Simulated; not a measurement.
The relaxed structure here is a generated cell of Ni: the first start was made by placing the elements on the sites of a structure type, and the end was not matched to a known phase here, so it may be hypothetical. Known forms of Ni include space group No. 225.

A relaxed structure of Ni. Computed with PBE (plane waves to 420 eV, PAW, scalar-relativistic).

```
CELL_PARAMETERS angstrom
      4.46877     0.00000     0.00000
      0.00000     4.46877     0.00000
      0.00000     0.00000     4.46877
ATOMIC_POSITIONS crystal
  Ni 0.25000 0.00000 0.50000
  Ni 0.75000 0.00000 0.50000
  Ni 0.00000 0.50000 0.25000
  Ni 0.00000 0.50000 0.75000
  Ni 0.50000 0.25000 0.00000
  Ni 0.50000 0.75000 0.00000
  Ni 0.00000 0.00000 0.00000
  Ni 0.50000 0.50000 0.50000
```

**Question.** Determine the symmetry and give the standard cell with its independent sites.

**Answer.** Space group Pm-3n (No. 223); a = b = c = 4.469 Å, α = β = γ = 90.00°

| atom | site | symmetry | x | y | z |
|---|---|---|---|---|---|
| Ni | 6c | -4m.2 | 0.0000 | 0.5000 | 0.2500 |
| Ni | 2a | m-3. | 0.0000 | 0.0000 | 0.0000 |

**Question.** Give the shortest distances between elements (the closest pairs, up to four, under 3.6 Å).

**Answer.** Ni–Ni 2.23 Å.

| Quantity | Value |
|---|---|
| Volume per atom | 11.16 Å³ |
| Band gap | no gap (metallic) |
| Density of states at the Fermi level | about 2.3 states/eV/atom (0.05 eV Fermi–Dirac broadening, 11×11×11 k-mesh) |
| Magnetic moment | net 0.60 μB/atom, ferromagnetic |

Spin state reached: ferromagnetic (net 0.60 μB/atom), from parallel starting moments; other spin orders were not run from this start.

The run could not lose the symmetry of its start, so the end can be a saddle point.

All atoms sit on sites fixed by symmetry, so only the cell could relax.
